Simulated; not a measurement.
Task: Each is relaxed and computed with r²SCAN (plane waves, PAW). Which is the only metal?
A. SiB3, Imma (Pearson symbol oI64)
B. SiC, 6H polytype
C. LiNbO3, R-3 (Li on 6c, Nb on 6c, O on 18f)
D. NbSiB, Cmcm (Si on 4c, B on 4c, Nb on 4c)

Result: D, NbSiB, Cmcm (Si on 4c, B on 4c, Nb on 4c). NbSiB: metal; SiB3: gap 1.54 eV (indirect); SiC: gap 2.39 eV (indirect); LiNbO3: gap 4.42 eV. Typed or built starts, not in the databases checked: NbSiB, Cmcm (Si on 4c, B on 4c, Nb on 4c). Not the usual ambient phase: LiNbO3, R-3 (Li on 6c, Nb on 6c, O on 18f). Standing as an ambient phase not checked: SiB3, Imma (Pearson symbol oI64). All cells were relaxed under the symmetry of their starts (and spin orders); stability against distortions was not tested throughout. Rows with no word on spin ran without spin polarisation. Spin–orbit coupling is left out wherever it is not named.

Potentials: the later of the program's two PAW sets.
